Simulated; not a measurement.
An input:

Input:
```yaml
crystal:
  lattice:
    - [4.31259329, 0.0, 0.0]
    - [0.0, 4.31259329, 0.0]
    - [0.0, 0.0, 14.1247663859]
  atoms:
    - { symbol: Au, position: [0.75, 0.25, 0.75] }
    - { symbol: Au, position: [0.25, 0.25, 0.25] }
    - { symbol: Au, position: [0.25, 0.75, 0.75] }
    - { symbol: Au, position: [0.75, 0.75, 0.25] }
    - { symbol: I, position: [0.0, 0.5, 0.5986703392] }
    - { symbol: I, position: [0.0, 0.5, 0.0986703392] }
    - { symbol: I, position: [0.5, 0.0, 0.4013296608] }
    - { symbol: I, position: [0.5, 0.0, 0.9013296608] }
kpoints:
  mp_grid: { grid: [5, 5, 2] }
  band_path:
    path:
      - [[0.0, 0.0, 0.0], [0.0, 0.5, 0.0], [0.5, 0.5, 0.0], [0.0, 0.0, 0.0], [0.0, 0.0, 0.5], [0.0, 0.5, 0.5], [0.5, 0.5, 0.5], [0.0, 0.0, 0.5]]  # Γ-X-M-Γ-Z-R-A-Z
      - [[0.0, 0.5, 0.0], [0.0, 0.5, 0.5]]  # X-R
      - [[0.5, 0.5, 0.0], [0.5, 0.5, 0.5]]  # M-A
      - [VBM, CBM]
    npoints: 8
hamiltonian:
  xc: r2scan
  dispersion: d4
  pseudopotentials: { kind: paw }
magnetization: { noncollinear: true, spin_orbit: true }
scf:
  n_extra_bands: 16
  convergence: { dr2_threshold: 0.0000000001 }
  occupations: { method: gaussian, width: 0.01 }
checkpoint: { write: soc.run }
output: { eigenvalues: true }
```

Problem. How many symmetry operations and irreducible k-points will the run report?

Solution. 16 operations, 12 of 50 k-points.

Problem. With a cutoff of 500 eV, how many plane waves at Γ?

Solution. 6627.

It took around 50 core-minutes (rough) on shared server cores.

Space group P4_2/ncm. The workflow started from a Materials Project entry (that database holds measured and hypothetical structures alike); the Crystallography Open Database files this formula in space group No. 138, but the cells were not matched. Whether it is the stable phase at ambient conditions was not checked. The cell was relaxed with r²SCAN+D4 under the symmetry of its start; whether a distortion lowers the energy is not shown.

Potentials: the later of the program's two PAW sets.

The program is a plane-wave DFT code.
